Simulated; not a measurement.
YN (rock salt)

```
YN
1.0
    0.00000     2.42806     2.42806
    2.42806     0.00000     2.42806
    2.42806     2.42806     0.00000
Y N
1 1
Direct
  0.50000   0.50000   0.50000
  0.00000   0.00000   0.00000
```

Equation-of-state scan: isotropic scaling of the cell above, V₀ being its volume. Symmetry pins the atoms to their sites.

Level of theory: PBEsol (plane waves to 420 eV, PAW, scalar-relativistic). k mesh 12×12×12 (Γ-centred), Fermi-Dirac smearing 0.05 eV. E stands for the smeared free energy. Stress and pressure are positive under compression. The relaxation of YN began in Pnma and ended in this group. YN is run without spin polarisation. YN was relaxed with its symmetry unable to fall. The zero of ΔE is the relaxed starting cell. The last digit holds for this mesh only.

| V (Å³/atom) | ΔE (meV/atom) |
|---|---|
| 12.024 | 264.0 |
| 12.597 | 137.3 |
| 13.169 | withheld |
| 13.742 | 13.2 |
| 14.314 | 0.0 |
| 14.887 | 11.4 |
| 15.460 | 42.8 |
| 16.032 | 90.3 |
| 16.605 | 151.0 |

Task: Fit a third-order Birch-Murnaghan form (E₀, V₀, B₀, B₀′ free) to the given rows and predict ΔE at V = 13.169.

Result: Least squares on the 8 given rows: ΔE = E₀ + (9V₀B₀/16)·y²·[2 + (B₀′ − 4)y], y = (V₀/V)^(2/3) − 1, with V₀ = 14.316 Å³/atom, B₀ = 170.8 GPa (160.2 GPa = 1 eV/Å³; the term in eV is multiplied by 1000), B₀′ = 4.16, E₀ = 0.07 meV/atom; root-mean-square residual 0.10 meV/atom. At 13.169 the fit gives 56.6 meV/atom; the calculation gives 56.6 meV/atom, the same to the digits shown. For the pressure the fit gives 17.0 GPa against the computed 17.0 GPa.

(Under strain, the slope of the energy per volume gives the stress and its curvature an elastic modulus.)
